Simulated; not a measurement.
MoPt (L1₀ or tetragonal B2), relaxed and computed with several functionals (plane waves, PAW).

```tsv
functional	a (Å)	c (Å)	V (Å³/atom)	ΔH_f (eV/atom)	B₀ by P(V) fit (GPa)
r²SCAN	2.711	4.125	15.16	-0.27	292
PBE	[?]	[?]	[?]	[?]	[?]
PBEsol	2.700	4.090	14.90	-0.29	301
```

Q: Some entries are withheld; supply them.

A: 
- PBE, a (Å): 2.730
- PBE, c (Å): 4.134
- PBE, V (Å³/atom): 15.41
- PBE, ΔH_f (eV/atom): -0.26
- PBE, B₀ by P(V) fit (GPa): 271

Typed or built starts, not in the databases checked: MoPt, L1₀ or tetragonal B2. All cells were relaxed under the symmetry of their starts (and spin orders); stability against distortions was not tested throughout. Rows with no word on spin ran without spin polarisation. Spin–orbit coupling is left out wherever it is not named.

Potentials: the earlier of the program's two PAW sets. The files were generated under PBE; for other functionals the program regenerates the frozen cores, and for LDA and PBEsol the local potential too.

The program is a plane-wave DFT code.

Formation energies count from the lowest solids of the elements computed at the same level, not from gases.
